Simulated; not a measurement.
CdTe (rock salt)

```xyz
2
Lattice="0.0000 2.9657 2.9657 2.9657 0.0000 2.9657 2.9657 2.9657 0.0000" Properties=species:S:1:pos:R:3 pbc="T T T"
Cd     2.9657     2.9657     2.9657
Te     0.0000     0.0000     0.0000
```

The slice is a {110} plane (indices of the conventional cell) through the point (0.500, 0.500, 0.500) (fractional), spanned by u = [100] and v = [1 -1 -1] in vectors of this cell: u (4.19 Å) and v (5.93 Å, at 90° to u). It covers one period; positions are fractions (u, v).

The numbers are results of LDA (plane waves to 420 eV, PAW, scalar-relativistic), not measurements. k mesh 14×14×14. These are valence fields of a PAW run, semicore shells included where kept as valence: close to a nucleus they are smooth pseudo fields. CdTe was relaxed with its symmetry unable to fall. Spin-orbit coupling is left out, though Te is heavy. The relaxation of CdTe began in Pnma and ended in this group. This is one of several known forms of CdTe; the measured ambient cells at hand have space group No. 216.

Three fields on this plane, each scaled to ten steps between its own extremes (0 low, 9 high; the total valence density on a logarithmic scale, the potential cut 8 eV below its top; x marks points blanked near nuclei; v = 0 in the bottom row):

Map A
```
|xxxx3221111223xxx|
|xxxx2211001122xxx|
|xxx322100001223xx|
|x3222100000012223|
|22222100000012222|
|66543100000013456|
|99986310000136899|
|x8999631001369998|
|xxx898510015898xx|
|xxxx8962112698xxx|
|xxxx8973113798xxx|
|xxxxx98311389xxxx|
|xxxx8973113798xxx|
|xxxx8962112698xxx|
|xxx898510015898xx|
|x8999631001369998|
|99986310000136899|
|66543100000013456|
|22222100000012222|
|x3222100000012223|
|xxx322100001223xx|
|xxxx2211001122xxx|
|xxxx3221111223xxx|
|xxxxx22111122xxxx|
```

Map B
```
|xxxx9643223469xxx|
|xxxx8532222358xxx|
|xxx964321123469xx|
|x9865321001235689|
|77654210000124567|
|77654210000124567|
|88765320000235678|
|x9976431001346799|
|xxx976421124679xx|
|xxxx9753223579xxx|
|xxxx9754334579xxx|
|xxxxx85433458xxxx|
|xxxx9754334579xxx|
|xxxx9753223579xxx|
|xxx976421124679xx|
|x9976431001346799|
|88765320000235678|
|77654210000124567|
|77654210000124567|
|x9865321001235689|
|xxx964321123469xx|
|xxxx8532222358xxx|
|xxxx9643223469xxx|
|xxxxx64333346xxxx|
```

Map C
```
|xxxx0378998730xxx|
|xxxx0478998740xxx|
|xxx036899998630xx|
|x0025789999875200|
|22467899999987642|
|44568999999998654|
|01357899999987531|
|x0005789999875000|
|xxx005899998500xx|
|xxxx0378998730xxx|
|xxxx0168998610xxx|
|xxxxx06899860xxxx|
|xxxx0168998610xxx|
|xxxx0378998730xxx|
|xxx005899998500xx|
|x0005789999875000|
|01357899999987531|
|44568999999998654|
|22467899999987642|
|x0025789999875200|
|xxx036899998630xx|
|xxxx0478998740xxx|
|xxxx0378998730xxx|
|xxxxx26899862xxxx|
```

**Question.** Assign the maps to these fields: electron localisation function (ELF); valence electron density; electrostatic potential energy of an electron, from the cell's mean.

**Answer.** A is the electron localisation function (ELF); B is the valence electron density; C is the electrostatic potential energy of an electron, from the cell's mean.
